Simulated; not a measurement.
CoPtO2:
```
CoPtO2
1.0
    1.41064     0.81443     5.93424
   -1.41064     0.81443     5.93424
    0.00000    -1.62887     5.93424
Pt Co O
1 1 2
Cartesian
  0.00000   0.00000   0.00000
  0.00000   0.00000   8.90136
  0.00000   0.00000   1.99984
  0.00000   0.00000  15.80288
```

Relaxed with r²SCAN. Special points in fractions of this cell's reciprocal vectors: Γ (0.000, 0.000, 0.000); T (0.500, 0.500, 0.500); H2 (0.821, 0.179, 0.500); H0 (0.500, -0.179, 0.179); L (0.500, 0.000, 0.000); S0 (0.340, -0.340, 0.000); S2 (0.660, 0.000, 0.340); F (0.500, 0.000, 0.500).

List the band energies nearest the Fermi level at these points for plane-wave PAW r²SCAN.

In eV from the Fermi level; about four levels below and three above (degenerate sets whole), none deeper than 8.9 eV; points with the same levels are listed once.

| k | below | above |
|---|---|---|
| Γ | -2.57 -2.57 -2.16 -1.83 -1.83 | 1.98 1.98 3.00 |
| T | -2.50 -2.50 -1.51 -0.99 -0.99 | 1.58 1.58 4.25 |
| H2 | -2.67 -2.28 -1.85 -1.63 | 0.53 1.26 1.75 |
| L | -1.99 -1.72 -1.70 -0.09 | 1.21 1.41 1.50 |
| S0 | -2.66 -2.28 -1.88 -1.60 | 0.51 1.28 1.72 |
| F | -2.24 -1.99 -1.70 -0.09 | 0.34 1.90 2.34 |

Space group R-3m. The r²SCAN relaxation kept the symmetry of its start. The workflow began spin-polarised and lost its moments. No Hubbard U is applied. This delafossite is a true metal, with non-magnetic low-spin Co³⁺: an odd number of electrons per cell leaves one band half filled. Scalar-relativistic: spin–orbit coupling is off unless named, which matters more the heavier the elements.

Potentials: the later of the program's two PAW sets.
